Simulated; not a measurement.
IrW:
```cif
data_IrW
_chemical_formula_sum 'Ir1 W1'
_space_group_name_H-M_alt 'P 1'
_space_group_IT_number 1
_cell_length_a 2.74779
_cell_length_b 2.74779
_cell_length_c 3.89790
_cell_angle_alpha 90.000
_cell_angle_beta 90.000
_cell_angle_gamma 90.000
loop_
_space_group_symop_operation_xyz
  'x, y, z'
loop_
_atom_site_label
_atom_site_type_symbol
_atom_site_fract_x
_atom_site_fract_y
_atom_site_fract_z
_atom_site_occupancy
Ir1 Ir 0.00000 0.00000 0.00000 1
W1 W 0.50000 0.50000 0.50000 1
```

Relaxed with PBEsol.

Task: Decompose the optical modes at the zone centre into irreducible representations, and say which are infrared and Raman allowed.

Result: Point group 4/mmm: Γ_opt = A2u + Eu. Infrared: A2u, Eu. Raman: none.

Task: Assign frequencies (DFPT, plane-wave PAW PBEsol).

Result: Eu 125, A2u 157 cm⁻¹.

Space group P4/mmm (L1₀ or tetragonal B2). The start of the workflow was typed in or built on a structure type; neither database checked (COD, Materials Project) lists it. COD files the formula under space group No. 51, so this cell is another polymorph or a model. Its standing as an ambient phase is unchecked. Symmetry was held in the PBEsol relaxation; of distortions, only those at the zone centre were tested. No spin polarisation was allowed. As this level gives no gap, phonon frequencies hold no LO–TO term and depend on the k-mesh and smearing (Fermi–Dirac, 0.1 eV here). Scalar-relativistic: spin–orbit coupling is off unless named, which matters more the heavier the elements.

Potentials: the earlier of the program's two PAW sets. The files were generated under PBE; for other functionals the program regenerates the frozen cores, and for LDA and PBEsol the local potential too.
